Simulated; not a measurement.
Nb2H2NO2:
```
CELL_PARAMETERS angstrom
      2.95886     0.00000     0.00000
     -1.47943     2.56244     0.00000
      0.00000     0.00000    42.00000
ATOMIC_POSITIONS crystal
  H  0.33333 0.66667 0.40949
  O  0.33333 0.66667 0.43283
  Nb 0.66667 0.33333 0.46691
  N  0.00000 0.00000 0.50000
  Nb 0.33333 0.66667 0.53309
  O  0.66667 0.33333 0.56717
  H  0.66667 0.33333 0.59051
```
Free-standing layer in the xy plane with vacuum along z and no interaction between images.

Relaxed with PBE. Special points in fractions of this cell's reciprocal vectors: Γ (0.000, 0.000, 0.000); M (0.500, 0.000, 0.000); K (0.333, 0.333, 0.000).

Task: List the band energies nearest the Fermi level at these points for DFT-PBE with spin–orbit coupling with PAW potentials.

Result: In eV from the Fermi level; about four levels below and three above (degenerate sets whole), none deeper than 8.9 eV; … stands for higher levels left out; points with the same levels are listed once.

```
k                    below                above
-  -----------------------  -------------------
Γ  -0.26 -0.26 -0.08 -0.08  0.13 0.13 0.67 0.67
M  -3.86 -3.86 -1.22 -1.22                    …
K  -5.83 -5.83 -0.33 -0.33  0.17 0.17 0.26 0.26
```

Space group P-3m1 (M2XT2 MXene (fcc sites)-type). The layer was typed in or built on a layer type; whether it exists free-standing was not checked. The cell was relaxed with PBE under the symmetry of its start; whether a distortion lowers the energy is not shown. The workflow began spin-polarised and lost its moments.

Potentials: the later of the program's two PAW sets.
